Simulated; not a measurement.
BaCdAsF in space group P4/nmm (No. 129; Ba on 2c, Cd on 2b, As on 2c, F on 2a) under volume change, r²SCAN in a plane-wave PAW code, shape and atoms relaxed at each volume.

```
V (Å³/atom)  E − E(relaxed) (meV/atom)  P (GPa)  gap on the k-mesh (eV)
-----------  -------------------------  -------  ----------------------
21.350                            34.1     5.63                    1.25
22.054                            14.3     3.44                    1.28
22.758                             [?]      [?]                     [?]
23.462                             0.0     0.00                    1.32
24.166                             3.0    -1.34                    1.32
24.870                             [?]      [?]                     [?]
25.573                            24.5    -3.44                    1.29
```

### Question
Complete the blanks.

### Answer

- 22.758, E − E(relaxed) (meV/atom): 3.4
- 22.758, P (GPa): 1.58
- 22.758, gap on the k-mesh (eV): 1.31
- 24.870, E − E(relaxed) (meV/atom): 11.5
- 24.870, P (GPa): -2.47
- 24.870, gap on the k-mesh (eV): 1.31

### Question
What does a third-order Birch–Murnaghan fit give for V₀, B₀ and B′?

### Answer
V₀ = 23.46 Å³/atom, B₀ = 48.4 GPa, B′ = 4.5.

The first step of the workflow began from a Materials Project structure, measured or hypothetical; the Crystallography Open Database copy checked does not list it. Its standing as an ambient phase is unchecked. The r²SCAN relaxation kept the symmetry of its start; its stability against distortions is not shown here. Scalar-relativistic: spin–orbit coupling is off unless named, which matters more the heavier the elements.

Potentials: the later of the program's two PAW sets.
